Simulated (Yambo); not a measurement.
Yambo run on a free-standing BiSb monolayer (symmetry P3m1, slab cell 14.6 Å high). The wavefunctions are PBE (stringent potentials; Quantum ESPRESSO, PseudoDojo norm-conserving, 100 Ry, without SOC) ones on a 6×6×1 mesh (23 occupied bands); a = b = 4.166 Å, c = 14.600 Å, α = β = 90.00°, γ = 120.00°.

Yambo input:

```
rim_cut
HF_and_locXC
RandQpts= 1000000
RandGvec= 2 Ry
CUTGeo= "slab z"
EXXRLvcs= 100 Ry
VXCRLvcs= 400 Ry
% QPkrange
 1 | 1 | 23 | 24 |
 4 | 4 | 23 | 24 |
 7 | 7 | 23 | 24 |
%
```

k points by index: 1 = Γ, 4 = M, 7 = K.

The o-*.hf file then holds:

```
#    K-point    Band    Eo [eV]    Ehf [eV]    Vxc [eV]    Vnlxc [eV]
#
    1    23    0.000000    -0.929333    -12.62364    -13.55297
    1    24    1.055962    4.126252    -10.78335    -7.713066
    4    23    -1.567796    -3.324676    -11.83997    -13.59685
    4    24    1.493272    4.704690    -10.24442    -7.032999
    7    23    -1.937287    -4.051586    -11.14814    -13.26244
    7    24    1.355398    4.447841    -9.378612    -6.286169
```
Exchange alone, without screening.

Geometry relaxed with PBEsol.

This is a model layer cut from the bulk structure; whether it is stable on its own was not checked.
